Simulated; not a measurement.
A starting guess for Zr:

```xyz
3
Lattice="5.0796 0.0000 0.0000 -2.5398 4.3991 0.0000 0.0000 0.0000 3.0895" Properties=species:S:1:pos:R:3 pbc="T T T"
Zr     0.0000     0.0000     0.0000
Zr     0.0000     2.9327     1.5448
Zr     2.5398     1.4664     1.5448
```

### Question
What pressure does r²SCAN in a plane-wave PAW code find here?

### Answer
0.7 GPa.

### Question
Cell and atoms are relaxed under the start's symmetry. What changes?

### Answer
The volume grows by 0.5 % and the energy changes by -6 meV/atom; space group P6/mmm. Structure at the end of this first relaxation, on a coarse k-mesh:
```xyz
3
Lattice="5.0417 0.0000 0.0000 -2.5208 4.3662 0.0000 0.0000 0.0000 3.1530" Properties=species:S:1:pos:R:3 pbc="T T T"
Zr     0.0000     0.0000     0.0000
Zr     0.0000     2.9108     1.5765
Zr     2.5208     1.4554     1.5765
```

This is a known high-pressure phase of the composition, computed here at zero pressure and temperature. Symmetry was held in the r²SCAN relaxation; whether a distortion lowers the energy is not shown. No spin polarisation was allowed.

Potentials: the earlier of the program's two PAW sets. The files were generated under PBE; for other functionals the program regenerates the frozen cores, and for LDA and PBEsol the local potential too.
